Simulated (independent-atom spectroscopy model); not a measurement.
**X-ray reflectivity of SiO₂ / Si**

Calculated: specular X-ray reflectivity by Parratt recursion with Névot-Croce roughness and Henke factors; no beam divergence or background; θ is the grazing angle of incidence, not 2θ. Photon energy 10000 eV; layers from the top.

```
layer  density (g/cm³)  thickness (nm)  roughness of its top (nm)
 SiO₂             2.12             2.2                       0.53
   Si             2.33       substrate                       0.15
```

(θ (°), log₁₀ R): (0.100, -0.01), (0.150, -0.02), (0.200, -0.84), (0.250, -1.53), (0.300, -1.98), (0.350, -2.33), (0.400, -2.62), (0.450, -2.89), (0.500, -3.12), (0.550, -3.34), (0.600, -3.54), (0.650, -3.73), (0.700, -3.91), (0.750, -4.08), (0.800, -4.23), (0.850, -4.38), (0.900, -4.51), (0.950, -4.64), (1.000, -4.75), (1.050, -4.86), (1.100, -4.96), (1.150, -5.05), (1.200, -5.14), (1.250, -5.22), (1.300, -5.31), (1.350, -5.39), (1.400, -5.48), (1.450, -5.56), (1.500, -5.65), (1.550, -5.74), (1.600, -5.84), (1.650, -5.94), (1.700, -6.05), (1.750, -6.16), (1.800, -6.28), (1.850, -6.40), (1.900, -6.54), (1.950, -6.68), (2.000, -6.84), (2.050, -7.01)

The reflectivity stays below one half from 0.2° on. Away from its ends the grid shows no minima deeper than 0.02 in log₁₀ R, and log₁₀ R is -7.0 at 2.05°.
